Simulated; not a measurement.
**Pd: stiffness from a series of strains**

```xyz
1
Lattice="0.0000 1.9449 1.9449 1.9449 0.0000 1.9449 1.9449 1.9449 0.0000" Properties=species:S:1:pos:R:3 pbc="T T T"
Pd    0.0000    0.0000    0.0000
```

Conventional cell: a = 3.890 Å, b = 3.890 Å, c = 3.890 Å, α = 90.00°, β = 90.00°, γ = 90.00°. Around Pd (atom 1) lie 12 Pd at 2.75 Å.

The cell comes from COD entry 9008478, which wasn't checked; take it as a given geometry.

Spin polarisation is left out, and whether a magnetic state lies lower isn't shown here.

Level of theory: DFT, LDA, all-electron LAPW, scalar-relativistic.

Numerical set-up: a Γ-centred 18×18×18 k mesh, Fermi–Dirac smearing of 0.05 eV, basis error target 0.25 meV/atom, no spin polarisation.

The strain is applied along the Cartesian axes of the cell as listed (the other components stay zero). Fractional coordinates are held (clamped ions).

σ is the change of stress from the unstrained cell, whose pressure is -8.05 GPa (positive in compression); in σ tension is positive, so slopes are stress–strain coefficients at that pressure. In a metal the k mesh adds noise.

Only quantities that a quadratic follows smoothly over the whole series are listed; rougher ones are left out.

| εzz | σzz (GPa) | σxx (GPa) |
| --- | --- | --- |
| -0.0300 | -7.35 | -5.54 |
| -0.0200 | -4.76 | -3.54 |
| -0.0100 | -2.31 | -1.70 |
| 0.0000 | 0.00 | 0.00 |
| 0.0200 | 4.19 | 3.01 |
| 0.0300 | 6.07 | 4.34 |

(1) Fit the series and read off the stiffness at zero strain.

(2) One run, at εzz = 0.0100, is withheld. Predict its row.

Answers

(1) Least-squares fits y = p0 + p1 x + p2 x² to the rows give σzz (GPa): p1 = 224, p2 = -710; σxx (GPa): p1 = 164, p2 = -670. So C11 = 224 GPa and C12 = 164 GPa, which gives B = (C11 + 2 C12)/3 = 184 GPa.

(2) The fits give 2.17, 1.58; the run gave 2.17, 1.56.

Timing: 7 timed runs behind this took 28 to 84 s of wall time each (median 56 s), on one thread of Arm Neoverse N1 or Arm Neoverse V1. Launch command: `dft run input.yaml --threads 1 --pin off --max-ram 3072MiB --backend cpu --events-out ev --progress --plain --runs-dir out`. The hosts were shared, so the times are rough. The program was a development build.
